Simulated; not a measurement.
RuS2 in space group Pa-3 (No. 205; Ru on 4a, S on 8c) is relaxed with the unnamed program at the r²SCAN level (PAW). What lattice parameters of the conventional cell result?

a = 5.632 Å.

Give the free coordinates with the occupied sites.

In one choice of origin and axes:

```json
[
 {"atom": "Ru", "site": "4a", "symmetry": ".-3.", "x": "0.0000", "y": "0.0000", "z": "0.0000"},
 {"atom": "S", "site": "8c", "symmetry": ".3.", "x": "0.3879", "y": "0.3879", "z": "0.3879"}
]
```

Is it a metal or does it have a gap at this level?

A gap of 0.88 eV, indirect.

Symmetry was held in the r²SCAN relaxation; phonons on a q-mesh show no instability. The run is not spin-polarised. Scalar-relativistic: spin–orbit coupling is off unless named, which matters more the heavier the elements.

Potentials: the later of the program's two PAW sets.
